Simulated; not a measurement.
BaInHO2 in space group P4/mmm (No. 123; Ba on 1d, In on 1a, O on 2f, H on 1b) at seven volumes, PBEsol in a plane-wave PAW code, shape and atoms relaxed at each. One row is withheld.

| V (Å³/atom) | P (GPa) |
|---|---|
| 12.962 | ? |
| 13.389 | 7.40 |
| 13.817 | 3.40 |
| 14.244 | 0.01 |
| 14.671 | -2.87 |
| 15.099 | -5.30 |
| 15.526 | -7.37 |

Task: Fit the shown pressures and predict the withheld one.

Result: Third-order Birch–Murnaghan: P = (3/2)B₀(x^(7/2) − x^(5/2))[1 + (3/4)(B′ − 4)(x − 1)] with x = (V₀/V)^(2/3). Least squares on the six rows gives V₀ = 14.245 Å³/atom, B₀ = 103.8 GPa, B′ = 4.50. At V = 12.962, x = 1.0649 and P = 12.12 GPa. The run itself gave 12.13 GPa.

The start of the workflow was typed in or built on a structure type; neither database checked (COD, Materials Project) lists it. Whether it is the stable phase at ambient conditions was not checked. The cell was relaxed with PBEsol under the symmetry of its start. At this level the phase is dynamically unstable (imaginary phonons). Scalar-relativistic: spin–orbit coupling is off unless named, which matters more the heavier the elements.

Potentials: the earlier of the program's two PAW sets. The files were generated under PBE; for other functionals the program regenerates the frozen cores, and for LDA and PBEsol the local potential too.
